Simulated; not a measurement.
BaSi₂:
Space group P-3m1 (No. 164); a = 4.0349 Å, b = 4.0349 Å, c = 5.2031 Å, α = 90.00°, β = 90.00°, γ = 120.00°

```csv
atom,site,symmetry,x,y,z
Ba,1a,-3m.,0.0000,0.0000,0.0000
Si,2d,3m.,0.3333,0.6667,0.4402
```

Relaxed at zero pressure with DFT-PBEsol with PAW potentials.

Q: The volume is raised by 6 % and shape and atoms relax at that volume. What pressure results, and how do the axes share the change?

A: -2.9 GPa; a 1.5 %, b 1.5 %, c 3.0 %; the energy rises by 14 meV/atom.

Q: Give the new structure.

A: 
Space group P-3m1 (No. 164); a = 4.094 Å, b = 4.094 Å, c = 5.358 Å, α = 90.00°, β = 90.00°, γ = 120.00°

| atom | site | symmetry | x | y | z |
|---|---|---|---|---|---|
| Ba | 1a | -3m. | 0.0000 | 0.0000 | 0.0000 |
| Si | 2d | 3m. | 0.3333 | 0.6667 | 0.4364 |

The phase is kept; no other phase was compared at this pressure.

The workflow started from a Materials Project entry (that database holds measured and hypothetical structures alike); the Crystallography Open Database copy checked does not list it. COD files the formula under space group No. 62, 191, so this cell is another polymorph or a model. Its standing as an ambient phase is unchecked. The PBEsol relaxation kept the symmetry of its start; whether a distortion lowers the energy is not shown. Scalar-relativistic: spin–orbit coupling is off unless named, which matters more the heavier the elements.

Potentials: the later of the program's two PAW sets.
